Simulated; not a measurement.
119Sn Mössbauer parameters in LiSn2P3O10

Cell: a computed structure from the Materials Project (it need not be an observed phase).

```cif
data_structure
_symmetry_space_group_name_H-M 'P 1'
_symmetry_Int_Tables_number 1
_cell_length_a 5.0793
_cell_length_b 9.2187
_cell_length_c 10.0510
_cell_angle_alpha 90.000
_cell_angle_beta 94.634
_cell_angle_gamma 90.000
_cell_volume 469.10
loop_
_atom_site_label
_atom_site_type_symbol
_atom_site_fract_x
_atom_site_fract_y
_atom_site_fract_z
_atom_site_occupancy
Li1 Li 0.00000 0.00000 0.00000 1
Li2 Li 0.00000 0.50000 0.00000 1
Sn3 Sn 0.97262 0.44214 0.67362 1
Sn4 Sn 0.02738 0.55786 0.32638 1
Sn5 Sn 0.02738 0.94214 0.32638 1
Sn6 Sn 0.97262 0.05786 0.67362 1
P7 P 0.29194 0.75000 0.83696 1
P8 P 0.55929 0.75000 0.56779 1
P9 P 0.44071 0.25000 0.43221 1
P10 P 0.41762 0.75000 0.12369 1
P11 P 0.70806 0.25000 0.16304 1
P12 P 0.58239 0.25000 0.87631 1
O13 O 0.27863 0.11105 0.44414 1
O14 O 0.75015 0.11091 0.86210 1
O15 O 0.27863 0.38895 0.44414 1
O16 O 0.50464 0.25000 0.03262 1
O17 O 0.49536 0.75000 0.96738 1
O18 O 0.72137 0.61105 0.55586 1
O19 O 0.72137 0.88895 0.55586 1
O20 O 0.68075 0.75000 0.20404 1
O21 O 0.86980 0.38913 0.16374 1
O22 O 0.50507 0.25000 0.27243 1
O23 O 0.75015 0.38909 0.86210 1
O24 O 0.13020 0.88913 0.83626 1
O25 O 0.29846 0.75000 0.48240 1
O26 O 0.70154 0.25000 0.51760 1
O27 O 0.24985 0.61091 0.13790 1
O28 O 0.31925 0.25000 0.79596 1
O29 O 0.13020 0.61087 0.83626 1
O30 O 0.86980 0.11087 0.16374 1
O31 O 0.49493 0.75000 0.72757 1
O32 O 0.24985 0.88909 0.13790 1
```

Atoms are numbered from 1 in the order listed; like atoms form one site, named after its first atom.

All values are calculated (DFT, r2SCAN, plane waves and PAW, scalar-relativistic, 500 eV cutoff, Γ-centred 4×3×2 k-points, Fermi–Dirac smearing 0.02 eV), not measured.

Isomer shifts (against SnO₂) follow from the electron density at the nucleus, δ = α(ρ − ρ₀), with α = 0.093 mm s⁻¹ a₀³ and ρ₀ = 183072.84 a₀⁻³ from a line fitted to 8 measured compounds at this level of theory (rms miss 0.14 mm/s). ΔE_Q = ½eQV_zz(1 + η²/3)^½ with Q = -0.132 b for the 23.9 keV state.

(1) What would the 119Sn spectrum's parameters be?

Results:

(1) 

| site | atoms | first shell | ρ − ρ₀ (a₀⁻³) | δ (mm/s) | ΔE_Q (mm/s) | η |
| --- | --- | --- | --- | --- | --- | --- |
| Sn | 3, 4, 5, 6 | 3 O at 2.28–2.35 Å; also 3 O at 2.67–2.93 Å | 45.6 | 4.24 | -0.52 | 0.63 |



The largest force is 0.7 eV/Å, so the atoms aren't at the calculated equilibrium and relaxing them would move these values. Without spin–orbit coupling (the program notes it for Sn) the gradients can shift by some per cent, and by up to a factor of two, as the program warns. With these PAW files V_zz is typically within 2 to 3 % of all-electron values, but misses above 10 % occur on Sn. Shifts outside the range of the fitted compounds (-0.5 to 3.2 mm/s for Sn) are extrapolations.

The run behind this (32 atoms in its input) took 2.8 min of wall time on one thread of Arm Neoverse V2. The command was `dft run input.yaml --threads 1 --pin off --max-ram 2560MiB --backend cpu --events-out ev --progress --plain --runs-dir out`. The host was shared with other jobs. The program was a development build.
